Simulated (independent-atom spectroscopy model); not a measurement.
# Al₂O₃: X-ray fluorescence

Material: Al₂O₃, density 3.95 g/cm³ (nominal value). Simulated primary fluorescence of a thick homogeneous sample (Sherman equation, xraylib cascade cross sections); no secondary enhancement or detector response. Only a fixed set of main lines is modelled (Kα, Kβ; from Sc Lℓ, Lη, Lα, Lβ1-4,6,15, Lγ1-3; from Gd Mα and Mβ, which are rough), and Siegbahn partners within 80 eV are merged at their weighted mean. Lines under 1 keV or 0.3 % are left out.

Conditions: 22.163 keV photons, incidence 60°, take-off 40° from the surface.

| energy (keV) | assignment | relative intensity | depth (μm) |
| --- | --- | --- | --- |
| 1.487 | Al Kα1,2 | 100.0 | 1.7 |
| 1.554 | Al Kβ1,3 | 1.5 | 1.9 |

The depth is the 1/e sampling depth of each line in this geometry.

No peak is listed for O: its lines are not excited, lie outside the range or fall under the cut.
